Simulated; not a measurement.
NbN (rock salt)

```
CELL_PARAMETERS angstrom
      0.00000     2.21059     2.21059
      2.21059     0.00000     2.21059
      2.21059     2.21059     0.00000
ATOMIC_POSITIONS crystal
  N  0.00000 0.00000 0.00000
  Nb 0.50000 0.50000 0.50000
```

In each cell atom 2 (Nb, nearest neighbour N at 2.211 Å; its periodic images, 3.1 Å or more away, move with it) moves by s·(0.707, 0.707, 0.000) (along Cartesian [110]), the rest being held.

Computed with PBE (plane waves to 420 eV, PAW, scalar-relativistic). k mesh 15×15×15 (Γ-centred), Fermi-Dirac smearing 0.05 eV. E stands for the smeared free energy. With partly filled bands, energies and forces of such displacements shift with the k mesh and the smearing. NbN is run without spin polarisation. NbN was relaxed with its symmetry unable to fall. The PAW data are the program's earlier set. This is a high-temperature form of NbN. ΔE is measured from the undisplaced structure. The last digit holds for this mesh only.

```csv
s (Å),ΔE (meV/cell)
-0.660,2022.9
-0.528,withheld
-0.396,662.8
-0.264,272.2
-0.132,60.2
0.000,0.0
0.132,60.2
0.264,272.2
0.396,662.8
0.528,withheld
0.660,2022.9
```

**Question.** Fit an even polynomial form (powers 2, 4, 6) to the given rows and predict ΔE at s = 0.528.

**Answer.** Least squares on the 9 given rows: ΔE = (3538)·s² + (5454)·s⁴ + (-6692)·s⁶, in meV/cell with s in Å; root-mean-square residual 1.59 meV/cell. At 0.528 the fit gives 1265.2 meV/cell; the calculation gives 1243.9 meV/cell, so the interpolation is off by 21.3 (+1.7 %). The quadratic term alone would give 986.3 meV/cell.

(For displaced atoms, the force is minus the slope of the energy, and its curvature is a force constant, which sets phonon frequencies.)
